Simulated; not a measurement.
An input:

Input:
```yaml
crystal:
  lattice:
    - [0.0, 2.1443021861, 2.1443021861]
    - [2.1443021861, 0.0, 2.1443021861]
    - [2.1443021861, 2.1443021861, 0.0]
  atoms:
    - { symbol: P, position: [0.0, 0.0, 0.0] }
    - { symbol: B, position: [0.5, 0.5, 0.5] }
kpoints:
  mp_grid: { grid: [16, 16, 16] }
  band_path:
    path:
      - [[0.0, 0.0, 0.0], [0.5, 0.0, 0.5], [0.625, 0.25, 0.625]]  # Γ-X-U
      - [[0.375, 0.375, 0.75], [0.0, 0.0, 0.0], [0.5, 0.5, 0.5], [0.5, 0.25, 0.75], [0.5, 0.0, 0.5]]  # K-Γ-L-W-X
    npoints: 18
basis: { xc_grid: 2 }
hamiltonian:
  xc: pbesol
  pseudopotentials: { kind: paw }
scf:
  n_extra_bands: 8
  convergence: { dr2_threshold: 0.0000000001 }
  occupations: { method: gaussian, width: 0.05 }
checkpoint: { write: metal.run }
output:
  forces: true
  stress: true
  eigenvalues: true
  cutoff_correction: 700 eV
  dos:
    e_range: [-15.0, 12.0]
    de: 0.05
    nscf_kmesh: { grid: [25, 25, 25] }
    projected: { site_lists: { cell: [B, P] } }
```

Q: How many symmetry operations and irreducible k-points will the run report?

A: 48 operations, 145 of 4096 k-points.

Q: With a cutoff of 420 eV, how many plane waves at Γ?

A: 387.

It took very roughly 12 core-seconds on shared server cores.

Space group Fm-3m (rock salt). The start of the workflow was typed in or built on a structure type; neither database checked (COD, Materials Project) lists it. It is not the phase usual at ambient conditions (space group No. 216). Symmetry was held in the PBEsol relaxation; of distortions, only those at the zone centre were tested. Its formation energy is positive at this level, so the cell may be metastable or incomplete.

Potentials: the later of the program's two PAW sets.

The program is a plane-wave DFT code.
